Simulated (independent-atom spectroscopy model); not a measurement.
Simulated ion backscattering from a thin film (Rutherford cross sections with L'Ecuyer screening, mean atomic weights, no energy loss or resonances); ideal resolution, and atoms about as light as the ion give no peak. Conditions: 1.5 MeV ⁴He ions, scattering angle 160°.

Question: Every element of the compound shows at least one peak. Which elements are present, and in what ratio?

```tsv
energy (keV)	relative intensity
479	11.6
1130	85.7
1152	100.0
```

In this model the signal per atom, relative to the largest, is 0.0580 for the peak at 479, 0.857 for the peak at 1130, 1.00 for the peak at 1152.

Answer: MnCoN₂. Assignments: 479 N, 1130 Mn, 1152 Co. Intensity over signal per atom gives N 11.6/0.0580 ≈ 200, Mn 85.7/0.857 ≈ 100, Co 100.0/1.00 ≈ 100, in the ratio 2 : 1 : 1.
